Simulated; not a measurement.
A run. Input:

Input:
```yaml
crystal:
  lattice:
    - [0.0, 1.9447303104, 1.9447303104]
    - [1.9447303104, 0.0, 1.9447303104]
    - [1.9447303104, 1.9447303104, 0.0]
  atoms:
    - { symbol: Pd, position: [0.0, 0.0, 0.0] }
kpoints:
  mp_grid: { grid: [18, 18, 18] }
  band_path:
    path:
      - [[0.0, 0.0, 0.0], [0.5, 0.0, 0.5], [0.625, 0.25, 0.625]]  # Γ-X-U
      - [[0.375, 0.375, 0.75], [0.0, 0.0, 0.0], [0.5, 0.5, 0.5], [0.5, 0.25, 0.75], [0.5, 0.0, 0.5]]  # K-Γ-L-W-X
    npoints: 18
basis: { xc_grid: 2 }
hamiltonian:
  xc: pbe
  dispersion: d3bj
  pseudopotentials: { kind: paw }
scf:
  n_extra_bands: 8
  convergence: { dr2_threshold: 0.0000000001 }
  occupations: { method: gaussian, width: 0.1 }
checkpoint: { write: metal.run }
output:
  forces: true
  stress: true
  eigenvalues: true
  cutoff_correction: 700 eV
  dos:
    e_range: [-15.0, 12.0]
    de: 0.05
    nscf_kmesh: { grid: [27, 27, 27] }
    projected: { site_lists: { cell: [Pd] } }
```

Output (shortened):

```
Pseudopotential: Pd, paw, valence charge 18
Functional definition: PBE
Crystal: 1 atoms, lattice volume = 14.710 Å³
Basis set: ecut = 420 eV, 283 PW (Γ), exchange–correlation on 40×40×40 points (8 copies of the dense FFT grid, shifted against one another)
Bands: 17, of which v1, the nominal top of the filled ones, is band 9 counted from 1 (8 counted from 0)
Symmetry: 48 space group operations
Space group: Fm-3m (ITA 225), of the structure as read, at distance tolerance 2.5e-5 Å
k-points: 195 of 5832
SCF iter   1: F=—  HF=-6973.514289 eV  |F-HF|=—  |Δ(HF+E_count)|=         —  Δρ=4.40e-3  dr2=1.61e-3  ethr=1.77e-3  ⟨swp⟩=5.0  Hψ=17740  notcnv=0  defer=109
preconditioner: auto → none
SCF iter   2: F=—  HF=-6973.514066 eV  |F-HF|=—  |Δ(HF+E_count)|=   2.23e-4  Δρ=2.00e-3  dr2=1.95e-4  ethr=8.92e-6  ⟨swp⟩=1.2  Hψ=4918  notcnv=0  defer=208
SCF iter   3: F=—  HF=-6973.514149 eV  |F-HF|=—  |Δ(HF+E_count)|=   8.24e-5  Δρ=5.32e-4  dr2=2.24e-5  ethr=1.08e-6  ⟨swp⟩=1.0  Hψ=2731  notcnv=0  defer=208
SCF iter   4: F=—  HF=-6973.514155 eV  |F-HF|=—  |Δ(HF+E_count)|=   6.19e-6  Δρ=6.31e-5  dr2=2.22e-7  ethr=1.24e-7  ⟨swp⟩=2.5  Hψ=3677  notcnv=0  defer=208
SCF iter   5: F=—  HF=-6973.514152 eV  |F-HF|=—  |Δ(HF+E_count)|=   3.24e-6  Δρ=8.08e-6  dr2=4.80e-9  ethr=1.24e-9  ⟨swp⟩=2.4  Hψ=4469  notcnv=0  defer=208
SCF iter   6: F=—  HF=-6973.514152 eV  |F-HF|=—  |Δ(HF+E_count)|=   1.07e-9  Δρ=1.53e-6  dr2=1.49e-10  ethr=2.66e-11  ⟨swp⟩=1.0  Hψ=2731  notcnv=0  defer=208
SCF iter   7: F=-6973.514152 eV  HF=-6973.514152 eV  |F-HF|=1.82e-12  |Δ(HF+E_count)|=  3.64e-12  Δρ=4.98e-8  dr2=1.17e-13  ethr=1.00e-12  ⟨swp⟩=7.6  Hψ=12570  notcnv=0
SCF 1 converged in 7 iterations: F = -6973.514152 eV  dr2 = 1.17e-13
NSCF: frozen V_eff on 110 k-points
NSCF: frozen V_eff on 560 k-points
SCF converged after 7 iterations
Free energy (F): -6973.514152 eV
Harris-Foulkes:  -6973.514152 eV  (|F-HF|=1.82e-12)
Internal energy: -6973.502558 eV  (E = F + TS)
E sigma→0 (E₀):  -6973.508355 eV
Entropy (-TS):   -0.011594 eV (-11.594 meV/atom)
Estimated correction to a cutoff of 700 eV: -0.002978 eV
Fermi energy:    19.891077 eV
--- Per-component energies (eV) ---
  E_band       = -135.281515
  E_kinetic    = 514.097842
  E_local      = -1745.032552  (includes V_loc(G=0)·N_el)
  E_nonlocal   = 217.098218
  E_hartree    = 709.959798
  E_xc         = -168.930718
  E_vxc        = -211.979996  (∫ρ·V_xc dr)
  E_paw        = -3750.208721  (= ΣΔE_a)
  E_vpaw       = -329.384846  (= ΣTr[D̂ρ^β])
  E_aug_tail   = 0.000233  (compensation charges beyond the density's cutoff)
  E_ewald      = -2749.816483
  E_disp       = -0.670174  (pairwise vdW)
  E_smearing   = -0.011594  (= −TS)
  E_closure    = 0.000000  (closes the sum)
  Σ components = -6973.514152   (vs F -6973.514152, Δ=0.00e0)
  [band-id]    e_kinetic+e_local+e_nonlocal+2·e_hartree+e_vxc+e_vpaw+e_augmentation_tail = -135.281505   (vs E_band -135.281515, Δ=9.62e-6)
--- Forces (eV/Å), atoms counted from 1 ---
  atom   1  Pd     0.00000000     0.00000000     0.00000000
  max |Σ_I F_I| component: 0.0 eV/Å
--- Stress (GPa, compression-positive) ---
        0.000698       0.000000       0.000000
        0.000000       0.000698       0.000000
        0.000000       0.000000       0.000698
  P = ⅓ Tr σ = 0.0007 GPa (0.007 kbar)
--- Band table (eV; the first three rows and the last of 195) ---
  k-point 0: bands = ["-64.2475", "-29.7460", "-29.7460", "-29.7460", "12.7167", "17.0356", "17.0356", "17.0356", "18.6554", "18.6554", "36.9118", "41.6344", "41.6344", "41.6344", "47.1109", "50.2465", "50.2465"]
  k-point 1: bands = ["-64.2458", "-29.7588", "-29.7478", "-29.7478", "12.8299", "16.9951", "17.0751", "17.0751", "18.6362", "18.6362", "37.0329", "40.9124", "41.7662", "41.7662", "47.7170", "49.7255", "49.9488"]
  k-point 2: bands = ["-64.2411", "-29.7956", "-29.7531", "-29.7531", "13.1565", "16.8941", "17.1781", "17.1781", "18.5960", "18.5960", "37.3095", "39.4208", "42.1415", "42.1415", "47.3450", "49.0744", "49.0744"]
  k-point 194: bands = ["-64.1740", "-30.0419", "-30.0006", "-29.9047", "15.4934", "16.1336", "16.8817", "18.6105", "20.1877", "28.0642", "29.5511", "30.2740", "31.5484", "44.5794", "46.1345", "48.1960", "53.2465"]
```

Cost: very roughly 9 core-seconds on shared cores.

The PBE+D3(BJ) relaxation kept the symmetry of its start. No spin polarisation was allowed. The pairwise dispersion correction was not fitted to metals. Scalar-relativistic: spin–orbit coupling is off unless named, which matters more the heavier the elements.

Potentials: the later of the program's two PAW sets.

The program is a plane-wave DFT code.
